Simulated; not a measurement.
The cell below belongs to a search over invented structures; it isn't taken from experiment.

Input and command of a plane-wave DFT calculation:

```yaml
crystal:
  lattice:
    - [4.1769199687, 0.0, 0.0]
    - [0.0, 4.1769199687, 0.0]
    - [0.0, 0.0, 6.1651782519]
  atoms:
    - { symbol: Zn, position: [0.5, 0.0, 0.7504691089] }
    - { symbol: Zn, position: [0.5, 0.5, 0.0] }
    - { symbol: Zn, position: [0.0, 0.5, 0.2495308911] }
    - { symbol: Zn, position: [0.5, 0.5, 0.5] }
    - { symbol: Zn, position: [0.0, 0.0, 0.5] }
    - { symbol: S, position: [0.0, 0.0, 0.0] }
basis:
  ecutwfc: 420
kpoints:
  mp_grid: { grid: [8, 8, 6] }
hamiltonian:
  xc: pbe
scf:
  occupations: { method: gaussian, width: 0.1 }
output:
  forces: true
  stress: true
  eigenvalues: true
relax:
  adjacent_minimum: "off"
  f_tol: 0.01
  max_steps: 80
  cell: { stress_tol: 0.05 }
```

```bash
dft run input.yaml --threads 1 --pin off --max-ram 2560MiB --backend cpu --events-out ev --progress --plain --runs-dir out
```

Processor: Arm Neoverse V1, 1 thread, on a host shared with other jobs.

How long does it run, and how much memory does it take?

About 4.2 min, peak memory 0.47 GiB. It solves 40 bands at 60 k points (after reduction by symmetry) with about 2107 plane waves (on the last cell), in 40 SCF iterations over 7 ionic steps.
